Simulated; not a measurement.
ZrTiS₄ (P-3m1) from a database of computed structures, relaxed with r2SCAN+rVV10, was run in a PAW code under altered settings. All numbers are computed, without spin polarisation but where a row says otherwise.

```
Zr Ti S
1.0
     3.55287    0.00000    0.00000
    -1.77644    3.07688    0.00000
     0.00000    0.00000   11.57394
Zr Ti S
1 1 4
Direct
  0.00000 0.00000 0.50000
  0.00000 0.00000 0.00000
  0.66667 0.33333 0.88361
  0.66667 0.33333 0.37055
  0.33333 0.66667 0.62945
  0.33333 0.66667 0.11639
```

The base run's other keys:
```yaml
kpoints:
  mp_grid: { grid: [6, 6, 2] }
hamiltonian:
  xc: hse06
scf:
  occupations: { method: fixed }
  n_extra_bands: 5
```

It takes 23 iterations with 2433 plane waves at 420 eV and 14 k points, and leaves a mean stress of +0.01 GPa. The gap over this mesh is 1.107 eV. It ran on 4 threads of Intel(R) Xeon(R) Processor @ 2.50GHz (Skylake/Cascade Lake), with other jobs on the host.

Outcomes, with energy and stress as changes against the base:
```
                                 setting    outcome  ΔF (meV/atom)  Δ mean stress (GPa)  gap on the mesh (eV)  iterations  wall time
PBE hybrid, exx coeff 0.1, omega 0.3 1/Å  converged              –                 +1.0                 0.543          20       81 s
   PBE hybrid, exx coeff 1.5, unscreened    refused              –                    –                     –           –     0.04 s
scf.occupations: methfessel_paxton 0.001  converged            0.0                  0.0                 1.107          23       87 s
```
A dash marks a value that wasn't obtained or can't be compared. Stress is positive in compression. The base took 100 s. The base's mesh is coarse for a hybrid, so its own values aren't converged.

- PBE hybrid, exx coeff 0.1, omega 0.3 1/Å. That is 10 % exact exchange, screened with ω = 0.3 1/Å, against HSE06's 25 % screened at 0.208 1/Å. The mean stress moves by +1.0 GPa and the gap on the mesh by -0.563 eV (to 0.543). Totals of different functionals aren't comparable.
- PBE hybrid, exx coeff 1.5, unscreened. The program doesn't start. Error: invalid value for `hamiltonian.xc.exx.coeff`: must be finite and in (0, 1]; got 1.5

Within 1 meV an atom, 0.1 GPa and 0.005 eV of the base stay: scf.occupations: methfessel_paxton 0.001.

The stress of a hybrid is loosely converged in these runs.

The meshes of the hybrids are coarse, so their gaps aren't converged to the digits shown.
